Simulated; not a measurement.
B2O3:
Space group P3₁21 (No. 152); a = 4.289 Å, b = 4.289 Å, c = 8.052 Å, α = 90.00°, β = 90.00°, γ = 120.00°

```tsv
atom	site	symmetry	x	y	z
B	6c	1	0.3954	0.1528	0.1068
O	6c	1	0.1630	0.5613	0.4584
O	3a	.2.	0.1474	0.1474	0.0000
```

Relaxed at zero pressure with plane-wave PAW LDA.

**Question.** The volume is lowered by 6 % and shape and atoms relax at that volume. What pressure results, and how do the axes share the change?

**Answer.** 3.9 GPa; a -1.3 %, b -1.3 %, c -3.5 %; the energy rises by 6 meV/atom.

**Question.** The gap sampled on the k-mesh is 6.39 eV before. And after?

**Answer.** 6.45 eV.

**Question.** Give the new structure.

**Answer.** 
Space group P3₁21 (No. 152); a = b = 4.234 Å, c = 7.768 Å, α = β = 90.00°, γ = 120.00°

```tsv
atom	site	symmetry	x	y	z
B	6c	1	0.3941	0.1403	0.1045
O	6c	1	0.1812	0.5743	0.4555
O	3a	.2.	0.1348	0.1348	0.0000
```

The phase is kept; no other phase was compared at this pressure.

Space group P3_121. The workflow started from a Materials Project entry (that database holds measured and hypothetical structures alike); the Crystallography Open Database files this formula in space group No. 152, but the cells were not matched. Whether it is the stable phase at ambient conditions was not checked. Symmetry was held in the LDA relaxation; phonons on a q-mesh show no instability.

Potentials: the later of the program's two PAW sets.
